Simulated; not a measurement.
Data:

BAs:
```xyz
4
Lattice="3.3583 0.0000 0.0000 -1.6792 2.9084 0.0000 0.0000 0.0000 5.5562" Properties=species:S:1:pos:R:3 pbc="T T T"
B      1.6792     0.9695     5.5550
B      0.0000     1.9389     2.7770
As     1.6792     0.9695     3.4749
As     0.0000     1.9389     0.6968
```

This is the HSE06-relaxed structure.

Q: All from DFT-HSE06 with PAW potentials, unless another level is named. Estimate the band gap.

A: 1.77 eV (indirect).

Q: Next, the smallest direct gap on the standard path?

A: 3.01 eV.

Q: Next, the valence-band maximum?

A: at Γ.

Q: Predict the conduction-band minimum.

A: at M (3 equivalent valleys).

Space group P6_3mc (wurtzite). A made-up cell: these elements were put on the sites of a structure type; the Crystallography Open Database copy checked does not list it. It is not the phase usual at ambient conditions (space group No. 216). Symmetry was held in the HSE06 relaxation; whether a distortion lowers the energy is not shown. The hybrid was solved on a coarse mesh, the path and, where they were found, the r²SCAN edge points; its band edges are the extreme levels among these. Scalar-relativistic: spin–orbit coupling is off unless named, which matters more the heavier the elements.

Potentials: the later of the program's two PAW sets.
